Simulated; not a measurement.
SiO₂ in space group Pbcn (No. 60; Si on 4c, O on 8d) at seven volumes, plane-wave PAW r²SCAN, shape and atoms relaxed at each. One row is withheld.

```
V (Å³/atom)  P (GPa)  gap on the k-mesh (eV)
-----------  -------  ----------------------
6.960          37.79                    8.54
7.190          23.19                    7.91
7.419          10.69                    7.32
7.649           0.00                    6.77
7.878          -9.13                    6.24
8.108         -16.89                    5.75
8.337              ?                       ?
```

Fit the shown pressures and predict the withheld one.

P = (3/2)B₀(x^(7/2) − x^(5/2))[1 + (3/4)(B′ − 4)(x − 1)] with x = (V₀/V)^(2/3). Least squares on the six rows gives V₀ = 7.649 Å³/atom, B₀ = 328 GPa, B′ = 4.21. At V = 8.337, x = 0.9442 and P = -23.57 GPa. The run itself gave -23.41 GPa.

Do the same for the gap.

A parabola in y = ln(V/V₀) gives E_g = 6.77 + (-18.0)y + (9)y² eV; at y = 0.0861 that is 5.28 eV. The run gave 5.29 eV.

The first step of the workflow began from a Materials Project structure. It is the α-PbO₂-type structure of seifertite, a high-pressure form of silica, not the phase stable at ambient conditions (α-quartz, space group No. 152 or 154 by handedness). The cell was relaxed with r²SCAN under the symmetry of its start; of distortions, only those at the zone centre were tested.

Potentials: the earlier of the program's two PAW sets. The files were generated under PBE; for other functionals the program regenerates the frozen cores, and for LDA and PBEsol the local potential too.
